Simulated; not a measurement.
Relaxed-ion elastic tensor of TiPbO₃ in space group P4mm (No. 99; Ti on 1b, Pb on 1a, O on 2c, O on 1b) in GPa (Voigt order), DFT-LDA with PAW potentials; density 8.35 g/cm³, 12.05 Å³ per atom.

|  | 1 | 2 | 3 | 4 | 5 | 6 |
|---|---|---|---|---|---|---|
| 1 | 287 | 117 | 90.5 | 0.0 | 0.0 | 0.0 |
| 2 | 117 | 287 | 90.5 | 0.0 | 0.0 | 0.0 |
| 3 | 90.5 | 90.5 | 92.3 | 0.0 | 0.0 | 0.0 |
| 4 | 0.0 | 0.0 | 0.0 | 62.5 | 0.0 | 0.0 |
| 5 | 0.0 | 0.0 | 0.0 | 0.0 | 62.5 | 0.0 |
| 6 | 0.0 | 0.0 | 0.0 | 0.0 | 0.0 | 105 |

Problem. Is the crystal mechanically stable?

Solution. Yes: the smallest eigenvalue of C is 46.5 GPa.

Problem. Work out the Voigt, Reuss and Hill averages.

Solution. K_V = 140, K_R = 92.3, K_H = 116; G_V = 70.5, G_R = 53.4, G_H = 62.0 GPa.

Problem. Give Young's modulus, Poisson's ratio, Pugh's ratio and the universal anisotropy index.

Solution. E = 9KG/(3K + G) = 158 GPa; ν = 0.27; K/G = 1.88 (ductile by the Pugh limit of 1.75); A_U = 5G_V/G_R + K_V/K_R − 6 = 2.12.

Problem. Estimate the sound speeds and the Debye temperature.

Solution. v_l = √((K + 4G/3)/ρ) = 4880 m/s, v_t = √(G/ρ) = 2720 m/s, mean 3030 m/s; Θ = (h/k)(3n/4πV)^(1/3) v_m = 394 K.

Problem. Solve the Christoffel equation for the three sound speeds along x, y, z.

Solution. Eigenvalues of C_ijkl n_j n_l equal ρv² (piezoelectric stiffening left out). In km/s, slowest first: x 2.73, 3.55, 5.86; y 2.73, 3.55, 5.86; z 2.73, 2.73, 3.32.

Problem. How much does each axis shrink under pressure?

Solution. Linear compressibilities β_i = Σ_j S_ij (j = 1 to 3): x 0.088, y 0.088, z 11 per TPa.

Symmetry was held in the LDA relaxation; phonons on a q-mesh show no instability. No spin polarisation was allowed. Spin–orbit coupling is left out wherever it is not named.

Potentials: the earlier of the program's two PAW sets. The files were generated under PBE; for other functionals the program regenerates the frozen cores, and for LDA and PBEsol the local potential too.
